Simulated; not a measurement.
Mg2Cr3InS8, one structure, two calculations

Cell: a computed structure from the Materials Project (it need not be an observed phase), taken as it stands.

Space group R-3m:H (No. 166); a = 7.3027, c = 18.1971 Å, γ = 120.00°.

| site | Wyckoff | site symmetry | x | y | z |
| --- | --- | --- | --- | --- | --- |
| Mg | 6c | 3m | 0.0000 | 0.0000 | 0.8750 |
| Cr | 9e | .2/m | 0.1667 | 0.3333 | 0.3333 |
| In | 3b | -3m | 0.0000 | 0.0000 | 0.5000 |
| S7 | 6c | 3m | 0.0000 | 0.0000 | 0.7365 |
| S8 | 18h | .m | 0.8445 | 0.6891 | 0.4058 |

One atom of each set is listed; the run and its k-mesh use a cell of 14 atoms with edges of 7.39, 7.39, 7.39 Å.

First run. All values are calculated (DFT, PBE, plane waves and PAW, scalar-relativistic, collinear spin, 420 eV cutoff, Γ-centred 5×5×5 k-points, Fermi–Dirac smearing 0.02 eV), not measured. Start moments as typed (μB): 3 on each Cr, none on the rest.

```json
{"site": "Mg", "V_zz (10²¹ V/m²)": "-0.12", "η": "0.00", "m (μB)": "0.01"}
{"site": "Cr", "V_zz (10²¹ V/m²)": "1.51", "η": "0.54", "m (μB)": "2.71"}
{"site": "In", "V_zz (10²¹ V/m²)": "-3.42", "η": "0.00", "m (μB)": "0.04"}
{"site": "S7", "V_zz (10²¹ V/m²)": "0.076", "η": "0.00", "m (μB)": "-0.07"}
{"site": "S8", "V_zz (10²¹ V/m²)": "-1.77", "η": "0.37", "m (μB)": "-0.03"}
```

Second run. The same atoms and settings, except that the functional is r2SCAN and the cutoff is 500 eV.

Problem. What does the second run give?

Solution. 

```csv
site,V_zz,η,change of V_zz,m (μB)
Mg,-0.12,0.00,0.00,0.01
Cr,1.40,0.47,-0.11,2.80
In,-3.36,0.00,+0.06,0.03
S7,-0.16,0.00,-0.23,-0.08
S8,-1.88,0.25,-0.11,-0.04
```

The largest change of V_zz is on S7, from 0.076 to -0.16. In per cent, |V_zz| changes by -7 on Cr, -2 on In, +6 on S (all sites that start above 0.5). V_zz changes sign on S7 (same axis). The absolute magnetisation of the cell goes from 10.1 to 10.4 μB.

All moments are parallel here, as the start or the cell imposes; many such compounds order antiparallel, where fields and spin densities carried over to other atoms largely cancel. The magnetic order is the one that the run reached from its start moments, not necessarily the measured one.
For the first run: Without spin–orbit coupling (the program notes it for In) the gradients can shift by some per cent, and by up to a factor of two, as the program warns. With a gap of 0.7 eV on this mesh, small gradients can still move by 0.1 × 10²¹ V/m² or more as the k-mesh gets denser.
For the second run: The program didn't check the stability of this electronic state in full, so a lower one may lie near. Without spin–orbit coupling (the program notes it for In) the gradients can shift by some per cent, and by up to a factor of two, as the program warns.

Run times: of two timed runs behind this (inputs of 14 atoms), the shorter took 1.8 min of wall time and the longer 4.5 min, on one thread of Arm Neoverse V2. Launch command: `dft run input.yaml --threads 1 --pin off --max-ram 3072MiB --backend cpu --events-out ev --progress --plain --runs-dir out`. The hosts were shared, and the program was a development build.
